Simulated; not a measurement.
Input:

BAs:
Space group P-6m2 (No. 187); a = 3.154 Å, b = 3.154 Å, c = 2.879 Å, α = 90.00°, β = 90.00°, γ = 120.00°

```
atom  site  symmetry       x       y       z
----  ----  --------  ------  ------  ------
B       1a      -6m2  0.0000  0.0000  0.0000
As      1f      -6m2  0.6667  0.3333  0.5000
```

This is the PBEsol-relaxed structure.

### Question
All from DFT-PBEsol with PAW potentials, unless another level is named. Predict the electronic character.

### Answer
metallic (no gap).

### Question
Next, the formation energy from the elements (no fitted shifts)?

### Answer
1.03 eV/atom.

### Question
What about the density of states at the Fermi level?

### Answer
0.35 states/eV per atom (mean over ±0.08 eV).

### Question
Predict the gap with spin–orbit coupling.

### Answer
none (metallic).

A made-up cell: these elements were put on the sites of a structure type; neither database checked (COD, Materials Project) lists it. It is not the phase usual at ambient conditions (space group No. 216). The cell was relaxed with PBEsol under the symmetry of its start. At this level the phase is dynamically unstable (imaginary phonons). The references are the lowest solids computed at this level, not always the standard phases. Spin–orbit coupling is left out wherever it is not named.

Potentials: the earlier of the program's two PAW sets. The files were generated under PBE; for other functionals the program regenerates the frozen cores, and for LDA and PBEsol the local potential too.
